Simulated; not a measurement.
The relaxed structure here is a generated cell of BP: the first start was made by a random draw of sites in a space group, and the end was not matched to a known phase here, so it may be hypothetical. Known forms of BP include space group No. 216.

A relaxed structure of BP. Space group Fm-3m (No. 225), rock salt type. Level of theory: PBE (plane waves to 420 eV, PAW, scalar-relativistic).

Space group Fm-3m (No. 225); a = 4.3205 Å, b = 4.3205 Å, c = 4.3205 Å, α = 90.00°, β = 90.00°, γ = 90.00°

| atom | site | symmetry | x | y | z |
|---|---|---|---|---|---|
| B | 4b | m-3m | 0.5000 | 0.5000 | 0.5000 |
| P | 4a | m-3m | 0.0000 | 0.0000 | 0.0000 |
(The calculation used a cell of 2 atoms; values per cell refer to that cell.)

* **Volume per atom**: 10.08 Å³
* **Band gap**: no gap (metallic)
* **Density of states at the Fermi level**: about 0.32 states/eV/atom (0.05 eV Fermi–Dirac broadening, 18×18×18 k-mesh)
* **Shortest distances**: B–P 2.16 Å; B–B 3.06 Å; P–P 3.06 Å
* **k-mesh**: 18×18×18

Band energies at high-symmetry points (eV from the Fermi level; labels of this space group; no spin-orbit coupling), from −5 eV up to 2.3 eV:

| point | energies |
|---|---|
| Γ | 0.00 0.00 0.00 |
| X | -4.25 -4.25 -2.82 |
| U | -3.34 -0.37 |
| K | -3.34 -0.37 |
| L | 0.65 0.65 1.16 1.16 |
| W | – |

No spin polarisation in the result.

The run could not lose the symmetry of its start, so the end can be a saddle point.

All atoms sit on sites fixed by symmetry, so only the cell could relax.
